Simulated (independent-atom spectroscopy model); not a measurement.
## X-ray reflectivity of WSe₂ / Ru / Si

Simulated: specular X-ray reflectivity by Parratt recursion with Névot-Croce roughness and Henke factors; no beam divergence or background; θ is the grazing angle of incidence, not 2θ. Photon energy 8047.8 eV; layers from the top.

```tsv
layer	density (g/cm³)	thickness (nm)	roughness of its top (nm)
WSe₂	8.92	1.77	0.51
Ru	10.68	18.1	0.26
Si	2.33	substrate	0.57
```

| θ (°) | log₁₀ R |
| --- | --- |
| 0.1 | -0.01 |
| 0.15 | -0.02 |
| 0.2 | -0.03 |
| 0.25 | -0.04 |
| 0.3 | -0.06 |
| 0.35 | -0.08 |
| 0.4 | -0.13 |
| 0.45 | -0.34 |
| 0.5 | -1.32 |
| 0.55 | -0.98 |
| 0.6 | -1.55 |
| 0.65 | -2.25 |
| 0.7 | -1.66 |
| 0.75 | -1.92 |
| 0.8 | -3.24 |
| 0.85 | -2.57 |
| 0.9 | -2.30 |
| 0.95 | -2.67 |
| 1 | -4.77 |
| 1.05 | -3.11 |
| 1.1 | -2.88 |
| 1.15 | -3.27 |
| 1.2 | -4.79 |
| 1.25 | -3.60 |
| 1.3 | -3.40 |
| 1.35 | -3.79 |
| 1.4 | -5.03 |
| 1.45 | -3.95 |
| 1.5 | -3.77 |
| 1.55 | -4.17 |
| 1.6 | -6.38 |
| 1.65 | -4.26 |
| 1.7 | -4.01 |
| 1.75 | -4.28 |
| 1.8 | -5.50 |
| 1.85 | -4.66 |
| 1.9 | -4.25 |
| 1.95 | -4.35 |
| 2 | -4.95 |
| 2.05 | -5.12 |
| 2.1 | -4.58 |
| 2.15 | -4.51 |
| 2.2 | -4.82 |
| 2.25 | -5.33 |
| 2.3 | -5.00 |
| 2.35 | -4.79 |
| 2.4 | -4.91 |
| 2.45 | -5.31 |
| 2.5 | -5.46 |
| 2.55 | -5.18 |

The reflectivity stays below one half from 0.45° on. Away from its ends the grid shows 11 minima deeper than 0.02 in log₁₀ R, and log₁₀ R is -5.2 at 2.55°.
